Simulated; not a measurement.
Relaxed candidate structures of TaAs:

A. R3m, hexagonal axes (No. 160), hR6, AFLOW prototype AB_hR6_160_b_b (B13, as in NiS); a = 11.1376 Å, b = 11.1376 Å, c = 3.4833 Å, α = 90.00°, β = 90.00°, γ = 120.00°; Ta 9b (0.501, 0.250, 0.231); As 9b (0.218, 0.437, 0.065)

B. P6/mmm (No. 191), hP2; a = b = 2.9665 Å, c = 5.1301 Å, α = β = 90.00°, γ = 120.00°; As 1b (0.000, 0.000, 0.500); Ta 1a (0.000, 0.000, 0.000)

C. P6mm (No. 183), hP8; a = b = 5.4638 Å, c = 5.5113 Å, α = β = 90.00°, γ = 120.00°; As 3c (0.500, 0.500, 0.460); As 1a (0.000, 0.000, 0.826); Ta 3c (0.500, 0.500, 0.967); Ta 1a (0.000, 0.000, 0.308)

D. Cm (No. 8), mS16; a = 9.326 Å, b = 3.604 Å, c = 9.319 Å, α = 90.00°, β = 99.95°, γ = 90.00°; As 2a (0.076, 0.000, 0.770); As 2a (0.365, 0.500, 0.183); As 2a (0.463, 0.000, 0.027); As 2a (0.222, 0.000, 0.412); Ta 2a (0.154, 0.500, 0.592); Ta 2a (0.434, 0.500, 0.469); Ta 2a (0.368, 0.000, 0.738); Ta 2a (0.224, 0.500, 0.930)

E. Fd-3m, origin choice 1 (No. 227), cF16, AFLOW prototype AB_cF16_227_a_b (B32, as in NaTl); a = 6.496 Å, b = 6.496 Å, c = 6.496 Å, α = 90.00°, β = 90.00°, γ = 90.00°; Ta 8a (0.000, 0.000, 0.000); As 8b (0.500, 0.500, 0.500)

F. Cmcm (No. 63), oS8; a = 3.339 Å, b = 9.561 Å, c = 4.454 Å, α = β = γ = 90.00°; As 4c (0.000, 0.377, 0.250); Ta 4c (0.000, 0.090, 0.250)

Question: Rank these by energy per atom (lowest first), as r2SCAN (plane waves to 500 eV, PAW, scalar-relativistic) gives it.

Answer: F (reference), D (+0.15 eV/atom), A (+0.20 eV/atom), C (+0.55 eV/atom), E (+0.63 eV/atom), B (+1.02 eV/atom)

The lowest structure calculated, P-6m2, hP2, AFLOW prototype AB_hP2_187_d_a (B_h, as in WC), is not among these; it lies 0.26 eV/atom below the lowest of them. Probably no minimum, since a slightly shaken restart fell lower: Fd-3m, cF16, AFLOW prototype AB_cF16_227_a_b (B32, as in NaTl) (by 0.58 eV/atom, to Cmce). 1 run with a doubtful electronic state, a coarser numerical grid, an end not at rest or a source that can't be used is left out. Each run could gain symmetry but not lose that of its start, so entries can be saddle points. Known forms of TaAs include space group No. 109. That form is not among the structures calculated here. All of these are generated cells (placed on structure types, drawn at random, substituted or restacked) that were not matched to a known phase here. Static energies at zero pressure. Each cell has its own k-point mesh; energy differences are given only to the digits this allows. No spin polarisation in the result.
